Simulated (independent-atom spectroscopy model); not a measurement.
**X-ray reflectivity of MgF₂ / GaAs**

Simulated: specular X-ray reflectivity by Parratt recursion with Névot-Croce roughness and Henke factors; no beam divergence or background; θ is the grazing angle of incidence, not 2θ. Photon energy 6930.3 eV; layers from the top.

```
layer  density (g/cm³)  thickness (nm)  roughness of its top (nm)
 MgF₂              3.1            1.86                        0.3
 GaAs             5.32       substrate                        0.4
```

```tsv
θ (°)	log₁₀ R
0.1	-0.01
0.15	-0.01
0.2	-0.02
0.25	-0.03
0.3	-0.04
0.35	-0.12
0.4	-0.83
0.45	-1.25
0.5	-1.57
0.55	-1.83
0.6	-2.06
0.65	-2.26
0.7	-2.46
0.75	-2.64
0.8	-2.82
0.85	-2.99
0.9	-3.16
0.95	-3.32
1	-3.48
1.05	-3.64
1.1	-3.80
1.15	-3.96
1.2	-4.11
1.25	-4.25
1.3	-4.38
1.35	-4.50
1.4	-4.59
1.45	-4.66
1.5	-4.71
1.55	-4.74
1.6	-4.75
1.65	-4.76
1.7	-4.76
1.75	-4.76
1.8	-4.76
1.85	-4.76
1.9	-4.77
1.95	-4.77
2	-4.79
2.05	-4.80
2.1	-4.82
2.15	-4.84
2.2	-4.86
2.25	-4.88
2.3	-4.91
2.35	-4.94
2.4	-4.98
2.45	-5.01
2.5	-5.05
2.55	-5.09
```

The reflectivity stays below one half from 0.4° on. Away from its ends the grid shows no minima deeper than 0.02 in log₁₀ R, and log₁₀ R is -5.1 at 2.55°.
